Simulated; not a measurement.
SiRu (P2_13), relaxed with LDA (plane waves, PAW): a = 4.664 Å, b = 4.664 Å, c = 4.664 Å, α = 90.00°, β = 90.00°, γ = 90.00°.

- gap (eV): 0.22
- ΔH_f (eV/atom): -0.70
- B₀ by P(V) fit (GPa): 237
- electron conductivity mass (mₑ): 0.88

The same phase is relaxed and computed with PBEsol in the same code. What are the cell and these values now?

a = 4.690 Å, b = 4.690 Å, c = 4.690 Å, α = 90.00°, β = 90.00°, γ = 90.00°.

- gap (eV) = 0.22
- ΔH_f (eV/atom) = -0.71
- B₀ by P(V) fit (GPa) = 230
- electron conductivity mass (mₑ) = 0.91

All cells were relaxed under the symmetry of their starts (and spin orders); stability against distortions was not tested throughout. Rows with no word on spin ran without spin polarisation. Scalar-relativistic: spin–orbit coupling is off unless named, which matters more the heavier the elements.

Potentials: the later of the program's two PAW sets.

The program is a plane-wave DFT code.

Formation energies count from the lowest solids of the elements computed at the same level, not from gases.
